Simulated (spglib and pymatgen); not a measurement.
**Sr2Sb in I4/mmm**

```cif
data_Sb4Sr8
_chemical_formula_sum 'Sr8 Sb4'
_space_group_name_H-M_alt 'I4/mmm'
_space_group_IT_number 139
_space_group_name_Hall '-I 4 2'
_cell_length_a 5.05471
_cell_length_b 5.05471
_cell_length_c 17.83490
_cell_angle_alpha 90.000
_cell_angle_beta 90.000
_cell_angle_gamma 90.000
loop_
_atom_site_label
_atom_site_type_symbol
_atom_site_symmetry_multiplicity
_atom_site_Wyckoff_symbol
_atom_site_fract_x
_atom_site_fract_y
_atom_site_fract_z
_atom_site_occupancy
Sr1 Sr 4 c 0.00000 0.50000 0.00000 1
Sr2 Sr 4 e 0.00000 0.00000 0.32191 1
Sb1 Sb 4 e 0.00000 0.00000 0.13467 1
```

Task: Do the factor-group analysis of the Γ-point phonons.

Result: Point group 4/mmm, 6 atoms in the primitive cell, 18 modes. Γ = 2A1g + 2Eg + 3A2u + B2u + 4Eu. Acoustic: A2u + Eu. IR active: 2A2u + 3Eu. Raman active: 2A1g + 2Eg. Silent: B2u. (Labels as in phonopy's character tables, standard setting.)

The structure is the DFT-relaxed one (GGA, GGA+U or r2SCAN) of Materials Project entry mp-15624. Worked out with spglib and pymatgen to 0.01 Å.
